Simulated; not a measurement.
Input:

Input:
```yaml
crystal:
  lattice:
    - [2.4585866762, 0.0, 0.0]
    - [-1.2292933381, 2.129198519, 0.0]
    - [0.0, 0.0, 7.3108758192]
  atoms:
    - { symbol: C, position: [0.0, 0.0, 0.25] }
    - { symbol: C, position: [0.0, 0.0, 0.75] }
    - { symbol: C, position: [0.3333333333, 0.6666666667, 0.25] }
    - { symbol: C, position: [0.6666666667, 0.3333333333, 0.75] }
kpoints:
  mp_grid: { grid: [19, 19, 6] }
  band_path:
    path:
      - [[0.0, 0.0, 0.0], [0.5, 0.0, 0.0], [0.3333333333, 0.3333333333, 0.0], [0.0, 0.0, 0.0], [0.0, 0.0, 0.5], [0.5, 0.0, 0.5], [0.3333333333, 0.3333333333, 0.5], [0.0, 0.0, 0.5]]  # Γ-M-K-Γ-A-L-H-A
      - [[0.5, 0.0, 0.5], [0.5, 0.0, 0.0]]  # L-M
      - [[0.3333333333, 0.3333333333, 0.5], [0.3333333333, 0.3333333333, 0.0]]  # H-K
    npoints: 12
basis: { xc_grid: 2 }
hamiltonian:
  xc: pbesol
  pseudopotentials: { paw: { folder: ./paw }, kind: paw }
scf:
  n_extra_bands: 8
  convergence: { dr2_threshold: 0.0000000001 }
  occupations: { method: gaussian, width: 0.05 }
checkpoint: { write: metal.run }
output:
  forces: true
  stress: true
  eigenvalues: true
  cutoff_correction: 700 eV
  dos:
    e_range: [-15.0, 12.0]
    de: 0.05
    nscf_kmesh: { grid: [29, 29, 9] }
    projected: { site_lists: { cell: [C] } }
```

Output (shortened):

```
Pseudopotential: C, paw, valence charge 4
Functional definition: PBEsol
Crystal: 4 atoms, lattice volume = 38.271 Å³
Basis set: ecut = 420 eV, 727 PW (Γ), exchange–correlation on 36×36×100 points (8 copies of the dense FFT grid, shifted against one another)
Bands: 16, of which v1, the nominal top of the filled ones, is band 8 counted from 1 (7 counted from 0)
Symmetry: 24 space group operations
Space group: P63/mmc (ITA 194), of the structure as read, at distance tolerance 3.4e-5 Å
k-points: 160 of 2166
SCF iter   1: F=—  HF=-988.962718 eV  |F-HF|=—  |Δ(HF+E_count)|=         —  Δρ=1.23e-1  dr2=5.03e0  ethr=3.10e-3  ⟨swp⟩=6.2  Hψ=13584  notcnv=0  defer=31
preconditioner: auto → none
SCF iter   2: F=—  HF=-987.103139 eV  |F-HF|=—  |Δ(HF+E_count)|=    1.86e0  Δρ=5.11e-2  dr2=8.43e-1  ethr=3.10e-3  ⟨swp⟩=2.2  Hψ=5990  notcnv=0  defer=423
SCF iter   3: F=—  HF=-986.770655 eV  |F-HF|=—  |Δ(HF+E_count)|=   3.32e-1  Δρ=3.88e-3  dr2=2.28e-3  ethr=3.10e-3  ⟨swp⟩=2.3  Hψ=4957  notcnv=0  defer=419
SCF iter   4: F=—  HF=-986.772786 eV  |F-HF|=—  |Δ(HF+E_count)|=   2.13e-3  Δρ=2.78e-4  dr2=6.01e-5  ethr=1.43e-5  ⟨swp⟩=2.3  Hψ=4879  notcnv=0  defer=410
SCF iter   5: F=—  HF=-986.772783 eV  |F-HF|=—  |Δ(HF+E_count)|=   3.46e-6  Δρ=7.64e-5  dr2=1.97e-6  ethr=3.75e-7  ⟨swp⟩=2.5  Hψ=3372  notcnv=0  defer=410
SCF iter   6: F=—  HF=-986.772785 eV  |F-HF|=—  |Δ(HF+E_count)|=   2.01e-6  Δρ=4.09e-6  dr2=4.34e-9  ethr=1.23e-8  ⟨swp⟩=2.7  Hψ=3373  notcnv=0  defer=410
SCF iter   7: F=-986.772785 eV  HF=-986.772785 eV  |F-HF|=5.16e-11  |Δ(HF+E_count)|=  9.26e-10  Δρ=6.25e-7  dr2=9.84e-11  ethr=1.00e-12  ⟨swp⟩=11.4  Hψ=14477  notcnv=0
SCF 1 converged in 7 iterations: F = -986.772785 eV  dr2 = 9.84e-11
NSCF: frozen V_eff on 111 k-points
NSCF: frozen V_eff on 425 k-points
SCF converged after 7 iterations
Free energy (F): -986.772785 eV
Harris-Foulkes:  -986.772785 eV  (|F-HF|=5.16e-11)
Internal energy: -986.772785 eV  (E = F + TS)
E sigma→0 (E₀):  -986.772785 eV
Estimated correction to a cutoff of 700 eV: -0.008301 eV
Fermi energy:    6.099476 eV
--- Per-component energies (eV) ---
  E_band       = -49.336092
  E_kinetic    = 353.812837
  E_local      = -682.598188  (includes V_loc(G=0)·N_el)
  E_nonlocal   = 94.216759
  E_hartree    = 223.676469
  E_xc         = -186.249198
  E_vxc        = -230.238191  (∫ρ·V_xc dr)
  E_paw        = -384.885179  (= ΣΔE_a)
  E_vpaw       = -31.882187  (= ΣTr[D̂ρ^β])
  E_aug_tail   = 0.000059  (compensation charges beyond the density's cutoff)
  E_ewald      = -404.830747
  E_core_change = 0.084402  (= ΣΔE_core)
  E_smearing   =  0.000000  (= −TS)
  E_closure    =  0.000000  (closes the sum)
  Σ components = -986.772785   (vs F -986.772785, Δ=0.00e0)
  [band-id]    e_kinetic+e_local+e_nonlocal+2·e_hartree+e_vxc+e_vpaw+e_augmentation_tail = -49.335971   (vs E_band -49.336092, Δ=1.21e-4)
--- Forces (eV/Å), atoms counted from 1 ---
  atom   1  C      0.00000000     0.00000000     0.00000000
  atom   2  C      0.00000000     0.00000000     0.00000000
  atom   3  C      0.00000000     0.00000000     0.00000000
  atom   4  C      0.00000000     0.00000000     0.00000000
  max |Σ_I F_I| component: 1.11e-16 eV/Å
--- Stress (GPa, compression-positive) ---
        0.037235       0.000000       0.000000
        0.000000       0.037235       0.000000
        0.000000       0.000000       0.005588
  P = ⅓ Tr σ = 0.0267 GPa (0.267 kbar)
--- Band table (eV; the first three rows and the last of 160) ---
  k-point 0: bands = ["-13.5536", "-13.4000", "-2.2436", "-0.9747", "3.0782", "3.0782", "3.0854", "3.0854", "9.5436", "14.4301", "14.4301", "14.4533", "14.4533", "14.5720", "17.5574", "17.6611"]
  k-point 1: bands = ["-13.5436", "-13.4106", "-2.1696", "-1.0744", "3.0788", "3.0788", "3.0850", "3.0850", "9.7988", "14.0237", "14.4317", "14.4317", "14.4517", "14.4517", "17.5640", "17.6540"]
  k-point 2: bands = ["-13.5163", "-13.4395", "-1.9616", "-1.3331", "3.0803", "3.0803", "3.0838", "3.0838", "10.5184", "12.8449", "14.4356", "14.4356", "14.4473", "14.4473", "17.5819", "17.6340"]
  k-point 159: bands = ["-6.9430", "-6.9430", "-6.1153", "-6.1153", "-4.4596", "-4.4596", "5.5437", "5.5437", "6.5833", "6.5833", "16.1694", "16.1694", "19.3477", "19.3477", "19.9752", "19.9752"]
```

Cost: roughly 22 core-seconds on shared cores.

Space group P6_3/mmc (graphite). The PBEsol relaxation kept the symmetry of its start. A crystal of weakly bound layers computed without a dispersion correction: the cell and the soft elastic constants depend strongly on that.

Potentials: the earlier of the program's two PAW sets. The files were generated under PBE; for other functionals the program regenerates the frozen cores, and for LDA and PBEsol the local potential too.

The program is a plane-wave DFT code.
